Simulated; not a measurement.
BaO:
```
BaO
1.0
    0.00000     2.76562     2.76562
    2.76562     0.00000     2.76562
    2.76562     2.76562     0.00000
Ba O
1 1
Direct
  0.00000   0.00000   0.00000
  0.50000   0.50000   0.50000
```

Relaxed with HSE06. Special points in fractions of this cell's reciprocal vectors: Γ (0.000, 0.000, 0.000); X (0.500, 0.000, 0.500); U (0.625, 0.250, 0.625); K (0.375, 0.375, 0.750); L (0.500, 0.500, 0.500); W (0.500, 0.250, 0.750).

### Question
List the band energies nearest the valence-band maximum at these points for the unnamed program at the HSE06 level (PAW).

### Answer
In eV from the valence-band maximum; about four levels below and three above (degenerate sets whole), none deeper than 8.9 eV; points with the same levels are listed once.

```csv
k,below,above
Γ,-0.51 -0.51 -0.51,4.95 6.16 6.16 6.16
X,-0.25 -0.25 0.00,3.30 7.53 10.32
U,-1.01 -0.84 -0.16,4.74 7.94 8.61
L,-2.09 -1.61 -1.61,6.40 8.81 8.81
W,-1.48 -0.23 -0.23,5.95 5.95 8.45
```

Space group Fm-3m (rock salt). The cell was relaxed with HSE06 under the symmetry of its start. The hybrid was solved on a coarse mesh, the path and, where they were found, the r²SCAN edge points; its band edges are the extreme levels among these. Scalar-relativistic: spin–orbit coupling is off unless named, which matters more the heavier the elements.

Potentials: the later of the program's two PAW sets.
